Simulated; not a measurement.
One crystal and one scan (energy against volume) at two levels, r2SCAN (plane waves to 500 eV, PAW, scalar-relativistic) and PBE (plane waves to 420 eV, PAW, scalar-relativistic), each from its own relaxed cell and on its own mesh. The cell shown is that of r2SCAN.

AlV₂C (the known MAX phase V₂AlC, MAX-211 type, space group P6_3/mmc)

```
CELL_PARAMETERS angstrom
      2.88481     0.00000     0.00000
     -1.44241     2.49832     0.00000
      0.00000     0.00000    13.11737
ATOMIC_POSITIONS crystal
  Al 0.33333 0.66667 0.75000
  Al 0.66667 0.33333 0.25000
  V  0.33333 0.66667 0.08570
  V  0.66667 0.33333 0.58570
  V  0.66667 0.33333 0.91430
  V  0.33333 0.66667 0.41430
  C  0.00000 0.00000 0.00000
  C  0.00000 0.00000 0.50000
```

E(V) scan at fixed shape, V₀ the volume above. The atoms relax within the cell's symmetry.

Energies are smeared free energies. AlV2C is run without spin polarisation. The cell was built from the MAX-211 prototype and relaxed, not taken from a measurement. AlV2C was relaxed with its symmetry unable to fall. With the shape held, the modulus is that of even scaling; a crystal free to change shape is softer. Percentages come from the unrounded values. Both scans cover V/V₀ from 0.900 to 1.100.

Results of r2SCAN:

```
Quantity                                                                     Result
---------------------------------------------------------------------------  ------
Lattice constant a (Å)                                                        2.885
Relaxed volume (Å³/atom)                                                      11.82
Pressure at the smallest volume (GPa)                                          24.7
Energy cost of the largest compression (meV/atom)                                83
Energy cost of the largest expansion (meV/atom)                                  57
Bulk modulus at fixed cell shape B₀ (third-order Birch-Murnaghan fit) (GPa)   185.6
Pressure for 5 % compression (fit) (GPa)                                       10.7
```

**Question.** What does PBE give for the same quantities?

**Answer.** 
```tsv
quantity	PBE	r2SCAN − PBE
Lattice constant a (Å)	2.905	-0.020 (-0.7 %)
Relaxed volume (Å³/atom)	12.00	-0.18 (-1.5 %)
Pressure at the smallest volume (GPa)	22.9	+1.8 (+8 %)
Energy cost of the largest compression (meV/atom)	78	+5 (+6 %)
Energy cost of the largest expansion (meV/atom)	54	+3 (+7 %)
Bulk modulus at fixed cell shape B₀ (third-order Birch-Murnaghan fit) (GPa)	171.3	+14.3 (+8.3 %)
Pressure for 5 % compression (fit) (GPa)	9.9	+0.8 (+8 %)
```

r2SCAN gives the higher value for: pressure at the smallest volume; energy cost of the largest compression; energy cost of the largest expansion; bulk modulus at fixed cell shape B₀; pressure for 5 % compression. r2SCAN gives the lower value for: lattice constant a; relaxed volume.

(A scan under strain: stresses follow from slopes of the energy per volume, elastic moduli from its curvatures.)
